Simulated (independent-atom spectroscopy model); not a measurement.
# X-ray reflectivity of IrO₂ / Si

Calculated: specular X-ray reflectivity by Parratt recursion with Névot-Croce roughness and Henke factors; no beam divergence or background; θ is the grazing angle of incidence, not 2θ. Photon energy 6930.3 eV; layers from the top.

```tsv
layer	density (g/cm³)	thickness (nm)	roughness of its top (nm)
IrO₂	10.55	14.9	0.85
Si	2.33	substrate	0.17
```

| θ (°) | log₁₀ R |
| --- | --- |
| 0.1 | -0.02 |
| 0.15 | -0.03 |
| 0.2 | -0.04 |
| 0.25 | -0.05 |
| 0.3 | -0.07 |
| 0.35 | -0.09 |
| 0.4 | -0.13 |
| 0.45 | -0.20 |
| 0.5 | -0.38 |
| 0.55 | -0.88 |
| 0.6 | -1.82 |
| 0.65 | -1.39 |
| 0.7 | -1.32 |
| 0.75 | -1.58 |
| 0.8 | -2.23 |
| 0.85 | -3.44 |
| 0.9 | -2.39 |
| 0.95 | -2.13 |
| 1 | -2.18 |
| 1.05 | -2.47 |
| 1.1 | -3.15 |
| 1.15 | -4.56 |
| 1.2 | -3.14 |
| 1.25 | -2.83 |
| 1.3 | -2.82 |
| 1.35 | -3.01 |
| 1.4 | -3.45 |
| 1.45 | -4.15 |
| 1.5 | -3.84 |
| 1.55 | -3.46 |
| 1.6 | -3.36 |
| 1.65 | -3.44 |
| 1.7 | -3.68 |
| 1.75 | -4.03 |
| 1.8 | -4.18 |
| 1.85 | -3.99 |
| 1.9 | -3.85 |
| 1.95 | -3.84 |
| 2 | -3.95 |
| 2.05 | -4.13 |
| 2.1 | -4.30 |
| 2.15 | -4.32 |
| 2.2 | -4.25 |
| 2.25 | -4.21 |
| 2.3 | -4.25 |
| 2.35 | -4.33 |
| 2.4 | -4.44 |
| 2.45 | -4.51 |
| 2.5 | -4.53 |
| 2.55 | -4.52 |

The reflectivity stays below one half from 0.5° on. Away from its ends the grid shows 6 minima deeper than 0.02 in log₁₀ R, and log₁₀ R is -4.5 at 2.55°.
